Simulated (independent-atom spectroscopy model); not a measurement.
# CsEuSiS₄: X-ray fluorescence

Material: CsEuSiS₄, density 3.661 g/cm³ (from a DFT-relaxed cell). Calculated with the Sherman equation for a thick sample under monochromatic light: primary fluorescence only, ideal detector. Only a fixed set of main lines is modelled (Kα, Kβ; from Sc Lℓ, Lη, Lα, Lβ1-4,6,15, Lγ1-3; from Gd Mα and Mβ, which are rough), and Siegbahn partners within 80 eV are merged at their weighted mean. Lines under 1 keV or 0.3 % are left out.

Conditions: 59.54 keV photons, incidence 45°, take-off 45° from the surface.

```csv
energy (keV),assignment,relative intensity,depth (μm)
5.843,"Eu Lα1,2",0.68,5.1
6.457,Eu Lβ1,0.48,6.5
30.625,Cs Kα2,35.6,130
30.973,Cs Kα1,66.9,130
34.964,"Cs Kβ1,3",23.0,160
35.819,Cs Kβ2,5.0,160
40.902,Eu Kα2,54.1,120
41.542,Eu Kα1,100.0,120
46.905,Eu Kβ3,12.4,150
47.038,Eu Kβ1,24.1,150
48.253,Eu Kβ2,8.5,150
```

The depth is the 1/e sampling depth of each line in this geometry.

No peak is listed for Si, S: its lines are not excited, lie outside the range or fall under the cut.
